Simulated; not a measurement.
Here is the system:

TeMo:
```
TeMo
1.0
    3.29510     0.00000     0.00000
    0.00000     3.29510     0.00000
    0.00000     0.00000     3.29510
Mo Te
1 1
Cartesian
  1.64755   1.64755   1.64755
  0.00000   0.00000   0.00000
```

This is the PBEsol-relaxed structure.

Question: All from PBEsol (plane waves, PAW), unless another level is named. Estimate the Debye temperature from the elastic constants.

Answer: 417 K.

Question: What about the elastic constants (relaxed ions, GPa)?

Answer: C11 = 341, C12 = 90.4, C44 = 106.

Question: Predict the highest zone-centre frequency.

Answer: 147 cm⁻¹.

Space group Pm-3m (CsCl type). The start of the workflow was typed in or built on a structure type; neither database checked (COD, Materials Project) lists it. Whether it is the stable phase at ambient conditions was not checked. The PBEsol relaxation kept the symmetry of its start; of distortions, only those at the zone centre were tested. The run is not spin-polarised. Its formation energy is positive at this level, so the cell may be metastable or incomplete. As this level gives no gap, shear constants depend on the k-mesh and smearing (Fermi–Dirac, 0.1 eV here). As this level gives no gap, phonon frequencies hold no LO–TO term and depend on the k-mesh and smearing (Fermi–Dirac, 0.1 eV here). Spin–orbit coupling is left out wherever it is not named.

Potentials: the earlier of the program's two PAW sets. The files were generated under PBE; for other functionals the program regenerates the frozen cores, and for LDA and PBEsol the local potential too.
